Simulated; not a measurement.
## Structure search for Ti2SnS

Level of theory: DFT PBE, scalar-relativistic, plane waves, PAW. All cells share a 420 eV cutoff and Γ-centred k meshes spaced at most about 0.3 Å⁻¹ (about 0.25 or finer for metals, 2π included). Spin is collinear in cells that carry moments; the others ran without spin or lost their moments.

Energies over the elements count from the elements' standard structures at the same level, with no fitted energy shifts. The references include grey tin.

These are static total energies at zero pressure. The comparison covers the computed candidates alone. The reference form of S is held partly by dispersion forces, which this level lacks. Another magnetic order may lie lower.

Invented guesses were relaxed alike, and ends that match in structure, energy and magnetic state were merged. ΔE counts from the first row. Coordination counts Sn or Ti atoms around S (for each partner element, those within 1.25 times its shortest distance or 1.15 times the sum of covalent radii, where it is the nearest in units of that sum or under 1.3). The ends were matched against large subsets of the Crystallography Open Database and the Materials Project, so a missing match doesn't prove that a structure is unreported.

| # | reached from | type and space group | atoms | Å³/atom | coordination | ΔE (meV/atom) | gap on mesh (eV) | moments | in databases |
| --- | --- | --- | --- | --- | --- | --- | --- | --- | --- |
| 1 | V2GaC type (P6_3/mmc) | P6_3/mmc (No. 194) | 8 | 17.9 | S 6 | 0 | 0.00 | none | no match |
| 2 | Er2InRu type (P4/mmm) | P4/mmm (No. 123) | 4 | 17.0 | S 8 | 200 | 0.00 | none | no match |
| 3 | random cell | P6/mmm (No. 191) | 4 | 22.2 | S 2 | 1101 | 0.00 | none | no match |
| 4 | random cell | P4/mmm (No. 123) | 4 | 38.5 | S 2 | 2206 | 0.00 | parallel, 1.5 μB | no match |

The lowest: Space group P6_3/mmc (No. 194), hexagonal, a = 3.515 Å, c = 13.355 Å. Ti has 3 S at 2.38 Å, 3 Sn at 2.91 Å, 3 Ti at 3.22 Å and 6 Ti at 3.51 Å; Sn has 6 Ti at 2.91 Å; around S lie 6 Ti at 2.38 Å. Its energy over the elements is −0.88 eV/atom. It lies below the elements, which doesn't yet make it stable against other compounds or structures. An observed structure of this formula, if there is one, may be missing.

```
CELL_PARAMETERS angstrom
3.51486 0.00000 0.00000
-1.75743 3.04396 0.00000
0.00000 0.00000 13.35480
ATOMIC_POSITIONS crystal
Ti 0.66667 0.33333 0.90642
Ti 0.33333 0.66667 0.09358
Ti 0.33333 0.66667 0.40642
Ti 0.66667 0.33333 0.59358
Sn 0.66667 0.33333 0.25000
Sn 0.33333 0.66667 0.75000
S 0.00000 0.00000 0.00000
S 0.00000 0.00000 0.50000
```

The second: Space group P4/mmm (No. 123), tetragonal, a = 3.071 Å, c = 7.203 Å. Around Ti lie 4 S at 2.60 Å, 1 Ti at 2.87 Å, 4 Sn at 3.07 Å and 4 Ti at 3.07 Å; Sn is surrounded by 8 Ti at 3.07 Å, 4 Sn at 3.07 Å and 2 S at 3.60 Å; around S lie 8 Ti at 2.60 Å, 4 S at 3.07 Å and 2 Sn at 3.60 Å. Counting Sn or Ti atoms around S, the first has S 6 and the second has S 8. Shaken at random and relaxed again, row 1 came back. Cells without such a test can be saddle points.

```
Ti Sn S
1.0
     3.07084    0.00000    0.00000
     0.00000    3.07084    0.00000
     0.00000    0.00000    7.20326
Ti Sn S
2 1 1
Direct
  0.50000 0.50000 0.19954
  0.50000 0.50000 0.80046
  0.00000 0.00000 0.50000
  0.00000 0.00000 0.00000
```

Some candidate types were left out of the draw beforehand, so a known form may be missing.
